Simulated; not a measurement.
Ga:
```yaml
crystal:
  lattice:
    - [2.73516, 0.00000, 0.00000]
    - [0.00000, 3.28608, 0.00000]
    - [-1.35275, 0.00000, 3.98884]
  atoms:
    - { symbol: Ga, position: [0.86139, 0.25000, 0.23270] }
    - { symbol: Ga, position: [0.13861, 0.75000, 0.76730] }
```

Relaxed with PBEsol. Special points in fractions of this cell's reciprocal vectors: Γ (0.000, 0.000, 0.000); Z (0.000, 0.500, 0.000); D (0.000, 0.500, 0.500); B (0.000, 0.000, 0.500); A (-0.500, 0.000, 0.500); E (-0.500, 0.500, 0.500); C2 (-0.500, 0.500, 0.000); Y2 (-0.500, 0.000, 0.000).

Question: List the band energies nearest the Fermi level at these points for PBEsol in a plane-wave PAW code.

Answer: In eV from the Fermi level; about four levels below and three above (degenerate sets whole), none deeper than 8.9 eV; points with the same levels are listed once.

| k | below | above |
|---|---|---|
| Γ | -2.25 -1.61 | 1.62 5.44 9.69 |
| Z | -8.00 -8.00 | 1.60 1.60 2.49 2.49 |
| D | -6.16 -6.16 -4.57 -4.57 | 11.17 11.17 12.01 12.01 |
| B | -8.72 | 3.90 4.82 5.97 |
| A | -6.16 -5.27 -1.57 | 0.02 6.17 6.61 |
| E | -2.85 -2.85 -1.72 -1.72 | 2.01 2.01 4.41 4.41 |
| C2 | -2.85 -2.85 -1.78 -1.78 | 2.02 2.02 4.58 4.58 |
| Y2 | -6.17 -5.33 -1.48 | 0.08 6.23 6.62 |

Space group P2_1/m. The first step of the workflow began from a Materials Project structure, measured or hypothetical; the Crystallography Open Database files this formula in space group No. 63, but the cells were not matched. It is not the phase usual at ambient conditions (space group No. 64). The cell lies within 0.15 Å of space group Cmcm, so the lower symmetry may be a remainder of the relaxation. The cell keeps a stress of up to 0.2 GPa. Symmetry was held in the PBEsol relaxation; whether a distortion lowers the energy is not shown. Scalar-relativistic: spin–orbit coupling is off unless named, which matters more the heavier the elements.

Potentials: the earlier of the program's two PAW sets. The files were generated under PBE; for other functionals the program regenerates the frozen cores, and for LDA and PBEsol the local potential too.
